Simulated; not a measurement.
GaInZnO₄:
```xyz
7
Lattice="3.2836 0.0000 0.0000 -1.6418 2.8437 0.0000 0.0000 0.0000 41.0000" Properties=species:S:1:pos:R:3 pbc="T T F"
O      0.0000     0.0000    24.0587
Ga     0.0000     1.8958    17.4773
O      0.0000     1.8958    19.3201
Zn     1.6418     0.9479    23.8797
O      1.6418     0.9479    21.5623
In     0.0000     0.0000    20.6385
O      0.0000     0.0000    16.9413
```
Free-standing layer in the xy plane with vacuum along z and no interaction between images.

Relaxed with PBE.

### Question
All from PBE (plane waves, PAW), unless another level is named. Give the electronic character.

### Answer
metallic.

### Question
Next, the work function?

### Answer
6.21 from the upper, 4.20 eV from the lower vacuum level.

### Question
And the gap with spin–orbit coupling?

### Answer
none.

Space group P3m1 (InGaZnO4 single slab-type). The layer was typed in or built on a layer type; whether it exists free-standing was not checked. Symmetry was held in the PBE relaxation; whether a distortion lowers the energy is not shown. Spin–orbit coupling is left out wherever it is not named.

Potentials: the later of the program's two PAW sets.
